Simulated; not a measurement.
ScF₃:
```yaml
crystal:
  lattice:
    - [4.02136, 0.00000, 0.00000]
    - [0.00000, 4.02136, 0.00000]
    - [0.00000, 0.00000, 4.02136]
  atoms:
    - { symbol: Sc, position: [0.00000, 0.00000, 0.00000] }
    - { symbol: F, position: [0.00000, 0.00000, 0.50000] }
    - { symbol: F, position: [0.50000, 0.00000, 0.00000] }
    - { symbol: F, position: [0.00000, 0.50000, 0.00000] }
```

Tensor components refer to the Cartesian frame of this cell.

**Question.** Give the high-frequency dielectric tensor and the Born effective charge tensors of the independent atoms from DFPT, PBEsol (plane waves, PAW).

**Answer.** 
ε∞:
```
2.25  0.00  0.00
0.00  2.25  0.00
0.00  0.00  2.25
```
Z* of atom 1 (Sc), rows: field, columns: displacement, in e:
```
3.98  0.00  0.00
0.00  3.98  0.00
0.00  0.00  3.98
```
Z* of atom 2 (F), rows: field, columns: displacement, in e:
```
-0.64   0.00   0.00
 0.00  -0.64   0.00
 0.00   0.00  -2.70
```

Space group Pm-3m (ReO3 type). The workflow started from a Materials Project entry (that database holds measured and hypothetical structures alike); the Crystallography Open Database files this formula in space group No. 221, but the cells were not matched. Its standing as an ambient phase is unchecked. The cell was relaxed with PBEsol under the symmetry of its start; whether a distortion lowers the energy is not shown. The run is not spin-polarised.

Potentials: the earlier of the program's two PAW sets. The files were generated under PBE; for other functionals the program regenerates the frozen cores, and for LDA and PBEsol the local potential too.
